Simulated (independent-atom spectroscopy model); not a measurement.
**X-ray reflectivity of InP / GaAs**

Model calculation of the specular X-ray reflectivity by Parratt recursion with Névot-Croce roughness and Henke factors; no beam divergence or background; θ is the grazing angle of incidence, not 2θ. Photon energy 17479.3 eV; layers from the top.

```csv
layer,density (g/cm³),thickness (nm),roughness of its top (nm)
InP,4.67,19.9,0.61
GaAs,5.32,substrate,0.58
```

| θ (°) | log₁₀ R |
| --- | --- |
| 0.07 | -0.01 |
| 0.09 | -0.02 |
| 0.11 | -0.03 |
| 0.13 | -0.06 |
| 0.15 | -1.35 |
| 0.17 | -1.04 |
| 0.19 | -1.56 |
| 0.21 | -2.03 |
| 0.23 | -1.97 |
| 0.25 | -2.06 |
| 0.27 | -2.37 |
| 0.29 | -2.73 |
| 0.31 | -2.74 |
| 0.33 | -2.71 |
| 0.35 | -2.86 |
| 0.37 | -3.17 |
| 0.39 | -3.39 |
| 0.41 | -3.32 |
| 0.43 | -3.30 |
| 0.45 | -3.47 |
| 0.47 | -3.77 |
| 0.49 | -3.92 |
| 0.51 | -3.83 |
| 0.53 | -3.83 |
| 0.55 | -4.00 |
| 0.57 | -4.30 |
| 0.59 | -4.42 |
| 0.61 | -4.32 |
| 0.63 | -4.31 |
| 0.65 | -4.49 |
| 0.67 | -4.78 |
| 0.69 | -4.90 |
| 0.71 | -4.79 |
| 0.73 | -4.78 |
| 0.75 | -4.95 |
| 0.77 | -5.25 |
| 0.79 | -5.37 |
| 0.81 | -5.26 |
| 0.83 | -5.25 |
| 0.85 | -5.41 |

The reflectivity stays below one half from 0.15° on. Away from its ends the grid shows 8 minima deeper than 0.02 in log₁₀ R, and log₁₀ R is -5.4 at 0.85°.
